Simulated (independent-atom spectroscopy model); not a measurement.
# Mg₂H₂O₃: X-ray fluorescence

Material: Mg₂H₂O₃, density 2.578 g/cm³ (from a cell in the Crystallography Open Database). Calculated with the Sherman equation for a thick sample under monochromatic light: primary fluorescence only, ideal detector. Only a fixed set of main lines is modelled (Kα, Kβ; from Sc Lℓ, Lη, Lα, Lβ1-4,6,15, Lγ1-3; from Gd Mα and Mβ, which are rough), and Siegbahn partners within 80 eV are merged at their weighted mean. Lines under 1 keV or 0.3 % are left out.

Conditions: 40 keV photons, incidence 30°, take-off 60° from the surface.

```
energy (keV)  assignment  relative intensity  depth (μm)
       1.254    Mg Kα1,2               100.0         2.3
```

The depth is the 1/e sampling depth of each line in this geometry.

No peak is listed for H, O: its lines are not excited, lie outside the range or fall under the cut.
